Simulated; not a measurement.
A starting guess for V3Si:

```xyz
8
Lattice="4.6875 0.0000 0.0000 0.0000 4.6875 0.0000 0.0000 0.0000 4.6875" Properties=species:S:1:pos:R:3 pbc="T T T"
V      1.1719     0.0000     2.3438
V      3.5157     0.0000     2.3438
V      0.0000     2.3438     1.1719
V      0.0000     2.3438     3.5157
V      2.3438     1.1719     0.0000
V      2.3438     3.5157     0.0000
Si     0.0000     0.0000     0.0000
Si     2.3438     2.3438     2.3438
```

Spin-polarised; directions of the starting spins, atom by atom: ↑ ↑ ↑ ↑ ↑ ↑ 0 0.

Q: What pressure does PBEsol (plane waves, PAW) find here?

A: -4.6 GPa.

Q: Cell and atoms are relaxed under the start's symmetry. What changes?

A: The volume shrinks by 2.3 % and the energy changes by -4 meV/atom; space group Pm-3n. Structure at the end of this first relaxation, on a coarse k-mesh:
```xyz
8
Lattice="4.6511 0.0000 0.0000 0.0000 4.6511 0.0000 0.0000 0.0000 4.6511" Properties=species:S:1:pos:R:3 pbc="T T T"
V      1.1628     0.0000     2.3255
V      3.4883     0.0000     2.3255
V      0.0000     2.3255     1.1628
V      0.0000     2.3255     3.4883
V      2.3255     1.1628     0.0000
V      2.3255     3.4883     0.0000
Si     0.0000     0.0000     0.0000
Si     2.3255     2.3255     2.3255
```

The PBEsol relaxation kept the symmetry of its start. The run began with 2 μB on each V and ended weakly ferromagnetic, with about 0.15 μB per V on a 5×5×5 k-mesh. Real V3Si is not ferromagnetic, and this state was not shown to be the lowest.

Potentials: the later of the program's two PAW sets.
